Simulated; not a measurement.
Suppose ZrGe takes space group Pnma (No. 62), with Zr on 4c; Ge on 4c. The guess for ZrGe was proposed by analogy with related compounds.

All numbers below come from DFT PBE, scalar-relativistic, plane waves, PAW. Cutoff 420 eV, Γ-centred mesh, Gaussian smearing, no spin polarisation.

Energies over the elements count from the elements' standard structures at the same level, with no fitted energy shifts.

**Question.** Predict the relaxed structure.

**Answer.**

Space group Pnma (No. 62). a = 7.109 Å, b = 3.937 Å, c = 5.429 Å, α = 90.00°, β = 90.00°, γ = 90.00°
```json
{"atom": "Zr", "site": "4c", "symmetry": ".m.", "x": "0.6768", "y": "0.2500", "z": "0.3681"}
{"atom": "Ge", "site": "4c", "symmetry": ".m.", "x": "0.9520", "y": "0.7500", "z": "0.3462"}
```

It has the FeB type. Zr is surrounded by 5 Ge at 2.75–2.79 Å and 2 Ge at 2.98–3.06 Å; Ge is surrounded by 2 Ge at 2.67 Å, 5 Zr at 2.75–2.79 Å and 2 Zr at 2.98–3.06 Å. Another local minimum with the same sites may exist.

**Question.** And its energy and gap?

**Answer.** The energy over the elements is −0.82 eV/atom and the gap on the 6×8×6 mesh of the 8-atom cell is 0 eV (the bands overlap slightly). A negative formation energy is needed for stability but isn't enough: competing phases decide.

The last run used Gaussian smearing of 0.10 eV. The zero gap may come from the functional, which often closes small gaps, or the cell may be a true semimetal. A later test with randomly moved atoms came back to the same energy, though modes that don't fit the test's cell weren't probed.

Wall-clock times with 8 atoms in the input, where recorded: PBE single point, 63 s; PBE cell relaxation (2 runs), 49 s to 4 min each. They ran on one thread of AMD EPYC 7R43 (Zen 3). Launch command: `dft run input.yaml --threads 1 --pin off --max-ram 2560MiB --backend cpu --events-out ev --progress --plain --runs-dir out`. Each time covers all that its run computed. The hosts were shared, and the program was a development build.
